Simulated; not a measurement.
```yaml
crystal:
  lattice:
    - [0.0, 3.6048653993, 3.6048653993]
    - [3.6048653993, 0.0, 3.6048653993]
    - [3.6048653993, 3.6048653993, 0.0]
  atoms:
    - { symbol: Cm, position: [0.0, 0.0, 0.0], spin: 7.0 }
    - { symbol: Bi, position: [0.25, 0.25, 0.25] }
basis:
  ecutwfc: 420
  ecutrho_ratio: 4
kpoints:
  mp_grid: { grid: [4, 4, 4] }
hamiltonian:
  xc: pbe
  hubbard: { sites: [{ species: Cm, l: f, u_eff: 4.0 }] }
scf:
  occupations: { method: gaussian, width: 0.05 }
output:
  forces: true
  stress: true
  eigenvalues: true
  populations: true
  hubbard: { sites: [{ species: Cm, l: f }] }
magnetization:
  spin_polarized: true
```

**Question.** What does this input ask for?

**Answer.** It asks for a single-point calculation of CmBi with PBE+U (U_eff = 4 eV on Cm 5f) (scalar-relativistic), a cutoff of 420 eV (density cutoff 4 times that), a Γ-centred 4×4×4 mesh and Gaussian smearing of 0.05 eV, with collinear spin, starting moments 7.00, 0.00 μB on the atoms in order. Forces, stress and eigenvalues are wanted, and also Löwdin populations, the open shells' occupation matrices.

**Question.** How large is the problem?

**Answer.** 33 valence electrons, 1837 plane waves at Γ, 24 symmetry operations and 8 irreducible k-points; it took 9 SCF iterations in all.

It took roughly 10 core-seconds on a shared host.

This is a trial structure: such lanthanide and actinide compounds mostly take the rock-salt structure.
